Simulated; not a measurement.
Given:

KTaO3:
Space group Pm-3m (No. 221); a = 3.984 Å, b = 3.984 Å, c = 3.984 Å, α = 90.00°, β = 90.00°, γ = 90.00°

```
atom  site  symmetry       x       y       z
----  ----  --------  ------  ------  ------
K       1b      m-3m  0.5000  0.5000  0.5000
Ta      1a      m-3m  0.0000  0.0000  0.0000
O       3d    4/mm.m  0.0000  0.0000  0.5000
```

This is the PBEsol-relaxed structure.

Question: All from the unnamed program at the PBEsol level (PAW), unless another level is named. Estimate the HSE06 gap on the PBEsol cell.

Answer: 3.59 eV.

Question: Give the band gap.

Answer: 2.15 eV (indirect).

Question: Give the weight of the conduction-edge state by species (Voronoi cells).

Answer: Ta 67 %, O 30 %, K 3 %.

Question: What about the conduction-band minimum?

Answer: at Γ.

The cell was relaxed with PBEsol under the symmetry of its start. The run is not spin-polarised. Spin–orbit coupling is left out wherever it is not named.

Potentials: the earlier of the program's two PAW sets. The files were generated under PBE; for other functionals the program regenerates the frozen cores, and for LDA and PBEsol the local potential too.
